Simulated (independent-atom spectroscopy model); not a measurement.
Calculated thin-foil intensities (RBEB ionisation, xraylib yields and rates) for an ideal detector. Only a fixed set of main lines is modelled (Kα, Kβ; from Sc Lℓ, Lη, Lα, Lβ1-4,6,15, Lγ1-3; from Gd Mα and Mβ, which are rough), and Siegbahn partners within 80 eV are merged at their weighted mean. Lines under 0.5 % are left out. Conditions: 80 keV beam, spectrum up to 20 keV.

Q: Which composition gives this spectrum?

```
energy (keV)  relative intensity
       0.615                 9.3
       0.628                 2.5
       0.705                87.4
       0.718                24.9
       0.792                 4.9
       1.291                 7.6
       1.328                 2.9
       1.740                19.4
       1.836                0.54
       6.400               100.0
       6.491                 9.3
       7.058                13.4
       7.204                0.76
       7.248                 4.0
       7.370                 1.1
       7.636                 1.6
       8.426                0.70
```

In this model the signal per atom, relative to the largest, is 1.00 for the peak at 6.400, 0.928 for the peak at 6.491, 0.968 for the peak at 1.740.

A. DyFe₁₀Si₂
B. Dy₃Fe₂Si₇
C. Dy₂FeSi₂
D. DyFeSi

A: A. Assignments: 0.615 Fe Lℓ, 0.628 Fe Lη, 0.705 Fe Lα1,2, 0.718 Fe Lβ1, 0.792 Fe Lβ3,4, 1.291 Dy Mα1,2, 1.328 Dy Mβ, 1.740 Si Kα1,2, 1.836 Si Kβ1,3, 6.400 Fe Kα1,2, 6.491 Dy Lα1,2, 7.058 Fe Kβ1,3, 7.204 Dy Lβ4, 7.248 Dy Lβ1, 7.370 Dy Lβ3, 7.636 Dy Lβ2,15, 8.426 Dy Lγ1. Intensity over signal per atom gives Fe 100.0/1.00 ≈ 100, Dy 9.3/0.928 ≈ 10, Si 19.4/0.968 ≈ 20, in the ratio 10 : 1 : 2.
